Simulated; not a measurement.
A starting guess for TaN:

```
CELL_PARAMETERS angstrom
      2.85849     0.00000     0.00000
     -1.42924     2.47552     0.00000
      0.00000     0.00000     2.78974
ATOMIC_POSITIONS crystal
  Ta 0.00000 0.00000 0.00000
  N  0.66667 0.33333 0.50000
```

Task: What pressure does the unnamed program at the PBEsol level (PAW) find here?

Result: 31.8 GPa.

Task: Cell and atoms are relaxed under the start's symmetry. What changes?

Result: The volume grows by 7.7 % and the energy changes by -71 meV/atom; space group P-6m2. Structure at the end of this first relaxation, on a coarse k-mesh:
```
CELL_PARAMETERS angstrom
      2.92410     0.00000     0.00000
     -1.46205     2.53234     0.00000
      0.00000     0.00000     2.87043
ATOMIC_POSITIONS crystal
  Ta 0.00000 0.00000 0.00000
  N  0.66667 0.33333 0.50000
```

The cell is a constructed one: a structure type filled with these elements; the Crystallography Open Database files this formula in space group No. 187, but the cells were not matched. It is not the phase usual at ambient conditions (ε-TaN, another hexagonal structure). The cell was relaxed with PBEsol under the symmetry of its start; whether a distortion lowers the energy is not shown. No spin polarisation was allowed. Spin–orbit coupling is left out wherever it is not named.

Potentials: the later of the program's two PAW sets.
